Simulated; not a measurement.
Polymorphs of SnSe, each relaxed with plane-wave PAW PBE+D3(BJ):

A: Cmcm
a = 3.9694 Å, b = 11.1175 Å, c = 6.2169 Å, α = β = γ = 90.00°

```json
[
 {"atom": "Sn", "site": "4c", "symmetry": "m2m", "x": "0.0000", "y": "0.1583", "z": "0.2500"},
 {"atom": "Se", "site": "4c", "symmetry": "m2m", "x": "0.0000", "y": "0.1698", "z": "0.7500"}
]
```

B: Pnma
a = 11.513 Å, b = 4.174 Å, c = 4.372 Å, α = β = γ = 90.00°

| atom | site | symmetry | x | y | z |
|---|---|---|---|---|---|
| Sn | 4c | .m. | 0.1187 | 0.7500 | 0.0926 |
| Se | 4c | .m. | 0.1426 | 0.2500 | 0.5228 |

### Question
Order them by energy per atom at 0 K (lowest first) at the level PBE+D3(BJ).

### Answer
B (+0 meV/atom), A (+140 meV/atom)

### Question
Give each one's gap.

### Answer
A 0.37 eV; B 0.43 eV.

Not the usual ambient phase: A. Unstable at this level: A. All cells were relaxed under the symmetry of their starts (and spin orders); stability against distortions was not tested throughout. Scalar-relativistic: spin–orbit coupling is off unless named, which matters more the heavier the elements.

Energies hold the estimated change up to a 700 eV cutoff; steps of a few meV lie near the error of the meshes.

Potentials: the later of the program's two PAW sets.
